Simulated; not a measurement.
# Os: stiffness from a series of strains

```xyz
2
Lattice="2.7341 0.0000 0.0000 -1.3670 2.3678 0.0000 0.0000 0.0000 4.3197" Properties=species:S:1:pos:R:3 pbc="T T T"
Os    0.0000    1.5785    1.0799
Os    1.3670    0.7893    3.2398
```

Atoms are numbered in the order listed.

The conventional cell has a = 2.734 Å, b = 2.734 Å, c = 4.320 Å, α = 90.00°, β = 90.00°, γ = 120.00°. Os (atom 1) has 12 Os at 2.68 to 2.73 Å as nearest neighbours.

The cell comes from COD entry 9017843, which wasn't checked; take it as a given geometry.

No spin–orbit coupling, which matters for the heavy atoms here.

Level of theory: DFT, PBEsol, all-electron LAPW, scalar-relativistic.

Sampling and basis: a Γ-centred 17×17×10 k mesh, Fermi–Dirac smearing of 0.08 eV, basis error target 1 meV/atom, no spin polarisation.

The strain is applied along the Cartesian axes of the cell as listed (the other components stay zero). Fractional coordinates are held (clamped ions).

σ is the change of stress from the unstrained cell, whose pressure is -2.70 GPa (positive in compression); in σ tension is positive, so slopes are stress–strain coefficients at that pressure. In a metal the k mesh adds noise.

Only quantities that a quadratic follows smoothly over the whole series are listed; rougher ones are left out.

```csv
εxx = εyy,σzz (GPa),σxx (GPa)
-0.0200,-9.79,-22.70
0.0000,0.00,0.00
0.0100,4.35,9.39
0.0200,8.36,17.66
```

Question: Fit the series and read off the stiffness at zero strain.

Answer: Least-squares fits y = p0 + p1 x + p2 x² to the rows give σzz (GPa): p1 = 454, p2 = -1800; σxx (GPa): p1 = 1010, p2 = -6200. So C13 + C23 = 454 GPa and C11 + C12 = 1008 GPa, for these axes.

Question: One run, at εxx = εyy = -0.0100, is withheld. Predict its row.

Answer: The fits give -4.72, -10.74; the run gave -4.71, -10.65.

Cost: 5 timed runs behind this (inputs of 2 atoms) took 53 to 86 s of wall time each (median 81 s), on one thread of Arm Neoverse V2 or Intel Xeon 6975P-C (Granite Rapids). Launch command: `dft run input.yaml --threads 1 --pin off --max-ram 3072MiB --backend cpu --events-out ev --progress --plain --runs-dir out`. The hosts were shared, so the times are rough. The program was a development build.
